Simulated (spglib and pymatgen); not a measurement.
# GaS in P6₃/mmc

```cif
data_Ga4S4
_chemical_formula_sum 'Ga4 S4'
_space_group_name_H-M_alt 'P63/mmc'
_space_group_IT_number 194
_space_group_name_Hall '-P 6c 2c'
_cell_length_a 3.59115
_cell_length_b 3.59115
_cell_length_c 15.98162
_cell_angle_alpha 90.000
_cell_angle_beta 90.000
_cell_angle_gamma 120.000
loop_
_atom_site_label
_atom_site_type_symbol
_atom_site_symmetry_multiplicity
_atom_site_Wyckoff_symbol
_atom_site_fract_x
_atom_site_fract_y
_atom_site_fract_z
_atom_site_occupancy
Ga1 Ga 4 e 0.00000 0.00000 0.17351 1
S1 S 4 f 0.66667 0.33333 0.10660 1
```

### Question
Decompose the zone-centre vibrations into irreducible representations and say which are IR or Raman active.

### Answer
Point group 6/mmm, 8 atoms in the primitive cell, 24 modes. Γ = 2A1g + 2B1g + 2E1g + 2E2g + 2A2u + 2B2u + 2E1u + 2E2u. Acoustic: A2u + E1u. IR active: A2u + E1u. Raman active: 2A1g + 2E1g + 2E2g. Silent: 2B1g + 2B2u + 2E2u. (Labels as in phonopy's character tables, standard setting.)

The structure is the DFT-relaxed one (GGA, GGA+U or r2SCAN) of Materials Project entry mp-556742. Analysis: spglib and pymatgen, 0.01 Å.
